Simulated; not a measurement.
The relaxed structure here is a generated cell of Rh: the first start was made by placing the elements on the sites of a structure type, and the end was not matched to a known phase here, so it may be hypothetical. Known forms of Rh include space group No. 225.

A relaxed structure of Rh. Computed with r2SCAN (plane waves to 500 eV, PAW, scalar-relativistic).

```xyz
2
Lattice="-1.3345 1.3345 4.2347 1.3345 -1.3345 4.2347 1.3345 1.3345 -4.2347" Properties=species:S:1:pos:R:3 pbc="T T T"
Rh     0.0000     0.0000     7.2656
Rh     0.0000     0.0000     1.2038
```

Problem. Determine the symmetry and give the standard cell with its independent sites.

Solution. Space group I4/mmm (No. 139); a = b = 2.6690 Å, c = 8.4695 Å, α = β = γ = 90.00°

```json
[
 {"atom": "Rh", "site": "4e", "symmetry": "4mm", "x": "0.0000", "y": "0.0000", "z": "0.1421"}
]
```

Problem. Give the shortest distances between elements (the closest pairs, up to four, under 3.6 Å).

Solution. Rh–Rh 2.41 Å.

| Item | Result |
|---|---|
| Volume per atom | 15.08 Å³ |
| Density | 11.33 g/cm³ |
| Band gap | no gap (metallic) |
| Density of states at the Fermi level | about 1.5 states/eV/atom (0.05 eV Fermi–Dirac broadening, 24×24×24 k-mesh) |

No spin polarisation in the result.

The run could not lose the symmetry of its start, so the end can be a saddle point.
